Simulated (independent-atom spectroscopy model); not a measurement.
Calculated for a thin film: kinematic factor at the mean atomic weight, Rutherford cross section in the laboratory frame with L'Ecuyer screening, area = atoms × cross section. Energy loss, isotope splitting and nuclear resonances are left out, resolution is ideal, and atoms about as light as the ion give no peak. Conditions: 2.3 MeV ⁴He ions, scattering angle 170°.

Question: Which composition gives this spectrum?

| energy (keV) | relative intensity |
| --- | --- |
| 1756 | 25.2 |
| 1831 | 100.0 |
| 2069 | 88.8 |

In this model the signal per atom, relative to the largest, is 0.190 for the peak at 1756, 0.250 for the peak at 1831, 1.00 for the peak at 2069.

A. SmGaCo
B. Sm₂Ga₉Co₃
C. Sm₂Ga₂Co₅
D. SmGa₂Co₃

Answer: B. Assignments: 1756 Co, 1831 Ga, 2069 Sm. Intensity over signal per atom gives Co 25.2/0.190 ≈ 130, Ga 100.0/0.250 ≈ 400, Sm 88.8/1.00 ≈ 89, in the ratio 3 : 9 : 2.
